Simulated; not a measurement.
**Which arrangement of a defect in corundum Al2O3 is lowest?**

Calculated with an electronic-structure code (density functional theory, PAW, plane waves); no spin–orbit coupling unless a column names it. Supercell Al46O72B2, charge 0, a = 9.548 Å, b = 9.548 Å, c = 13.014 Å, α = 90.00°, β = 90.00°, γ = 120.00°, the single k point (¼, ¼, ¼) without its symmetry partners. All starts hold the same atoms, so total energies compare directly. Each was relaxed with PBEsol in a fixed cell; other functionals are single points on PBEsol atoms.

Starts (places in fractions of the cell):
- start 1: B started on an Al site and B started on an Al site, 3.23 Å apart on the ideal sites at (0.500, 0.500, 0.352; 0.333, 0.167, 0.481)
- start 2: B started on an Al site and B started on an Al site, 2.66 Å apart on the ideal sites at (0.500, 0.500, 0.352; 0.500, 0.500, 0.148)
- start 3: B started on an Al site and B started on an Al site, 2.80 Å apart on the ideal sites at (0.500, 0.500, 0.352; 0.167, 0.333, 0.315)
- start 4: B started on an Al site and B started on an Al site, 8.16 Å apart on the ideal sites at (0.500, 0.500, 0.352; 0.167, 0.833, 0.815)

Which start is likely to end lowest, and by about how much?

PBEsol: start 3, by 1.23 eV over the next; HSE06: start 3, by 1.27 eV over the next.

```csv
start,PBEsol energy above the lowest (eV),HSE06 energy above the lowest (eV),"moment (μB; PBEsol, HSE06)",nearest atoms at the end (Å)
start 1,1.23,1.27,0 (no spin),"O 1.40, O 1.40, O 1.48, B 2.61"
start 2,3.14,3.38,0 (no spin),"O 1.44, O 1.44, O 1.44, O 2.57"
start 3,0.00,0.00,0 (no spin),"O 1.37, O 1.43, O 1.44, O 2.74"
start 4,1.23,1.27,0 (no spin),"O 1.42, O 1.42, O 1.42, O 2.71"
```

The functionals agree on the lowest. By HSE06 the Boltzmann weight of the second against the lowest is about 4e-07 at 1000 K, before site counts and vibrations. By HSE06, against the pair started farthest apart (start 4), the nearest (start 2) lies 2.11 eV higher, and the lowest (start 3) binds by 1.27 eV; the far pair isn't yet free of its partner and images.

Nearest atoms count from the first placed atom, else from the first vacant site. Each end is a point of small forces, not tested as a minimum, and a lower structure may exist that no start reached.

Cost: 8 timed runs behind this (inputs of 120 atoms) needed 39 s to 1.8 min of wall time each (median 61 s), on one NVIDIA H100 GPU, with 2 threads of AMD EPYC 7R13. For example: PBEsol relaxation (2 runs), 39 to 40 s each; HSE06 single point (4 runs), 71 s to 1.8 min each. Launch command of the longest: `dft run in.yaml --threads 2 --pin off --max-ram 30400MiB --runs-dir r --events-out ev --progress --plain --backend cuda --devices 0, --max-vram 18GiB`. This isn't a like-for-like benchmark. The hosts were shared, so the times are rough. The program was a development build.
